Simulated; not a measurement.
**RaPd2 (AlB2-type structure)**

Method: PBE, scalar-relativistic; no spin polarisation; PAW, 600 eV, 8×8×8 k-mesh, Gaussian smearing of 0.05 eV; PAW files: the program's generated set soft_2.

```cif
data_structure
_symmetry_space_group_name_H-M 'P6/mmm'
_symmetry_Int_Tables_number 191
_cell_length_a 4.5586
_cell_length_b 4.5586
_cell_length_c 4.6184
_cell_angle_alpha 90.000
_cell_angle_beta 90.000
_cell_angle_gamma 120.000
_cell_volume 83.12
loop_
_atom_site_label
_atom_site_type_symbol
_atom_site_symmetry_multiplicity
_atom_site_Wyckoff_symbol
_atom_site_fract_x
_atom_site_fract_y
_atom_site_fract_z
_atom_site_occupancy
Ra1 Ra 1 a 0.00000 0.00000 0.00000 1
Pd1 Pd 2 d 0.33333 0.66667 0.50000 1
```

The cell came from substitution into a structure type; no database entry of this phase was matched, which doesn't show that none exists.

The cell above was scaled in volume, and shape and atoms were relaxed at each volume within its symmetry. Energies are counted from the cell above.

```tsv
V (Å³/atom)	ΔE (meV/atom)	P from the stress (GPa)
26.181	13.90	3.09
26.597	7.17	2.17
27.151	1.73	1.03
27.705	0.00	-0.02
28.259	1.67	-0.96
28.813	6.42	-1.80
29.644	18.67	-2.91
30.476	36.27	-3.86
```

Question: Do the energies and the pressures agree? Compare −ΔE/ΔV between neighbouring points (1 meV/Å³ = 0.1602 GPa) with the mean of their pressures.

Answer: 
```json
{"interval (Å³/atom)": "26.18 to 26.60", "−ΔE/ΔV (GPa)": "2.6", "mean P (GPa)": "2.6"}
{"interval (Å³/atom)": "26.60 to 27.15", "−ΔE/ΔV (GPa)": "1.6", "mean P (GPa)": "1.6"}
{"interval (Å³/atom)": "27.15 to 27.71", "−ΔE/ΔV (GPa)": "0.5", "mean P (GPa)": "0.5"}
{"interval (Å³/atom)": "27.71 to 28.26", "−ΔE/ΔV (GPa)": "-0.5", "mean P (GPa)": "-0.5"}
{"interval (Å³/atom)": "28.26 to 28.81", "−ΔE/ΔV (GPa)": "-1.4", "mean P (GPa)": "-1.4"}
{"interval (Å³/atom)": "28.81 to 29.64", "−ΔE/ΔV (GPa)": "-2.4", "mean P (GPa)": "-2.4"}
{"interval (Å³/atom)": "29.64 to 30.48", "−ΔE/ΔV (GPa)": "-3.4", "mean P (GPa)": "-3.4"}
```
They differ by 0.04 GPa at most.

Question: What do the two routes give for V0, B0 and B0′?

Answer: A third-order Birch–Murnaghan fit of the energies: V0 = 27.70 Å³/atom, B0 = 49 GPa, B0′ = 3.9. A polynomial of P in ln V, with B = −dP/d ln V at P = 0: V0 = 27.70 Å³/atom, B0 = 49 GPa, B0′ = 3.9.

B0·V0 = 48.9 GPa × 27.70 Å³ = 8.45 eV/atom sets the scale: near the minimum ΔE ≈ ½ B0 V0 x², with x = V/V0 − 1, and a pressure of 0.5 GPa squeezes the volume by about 1 %. At the ends of the curve: x = −5.5 % predicts 12.7 meV/atom and the run gives 13.9; x = +10.0 % predicts 42.4 meV/atom and the run gives 36.3. Compression costs more and expansion less than the parabola says, since the crystal stiffens as it shrinks; B0′ measures that.

For elements this heavy, spin–orbit coupling would shift levels and gaps; it isn't included here. The run is a metal.

Wall times with 3 atoms in the input, where recorded: PBE fixed-volume relaxation (7 runs), 52 to 59 s each; PBE single point, 91 s. They ran on 2 threads (processor not recorded). The times give a sense of scale, and aren't a controlled comparison. The program was a development build.
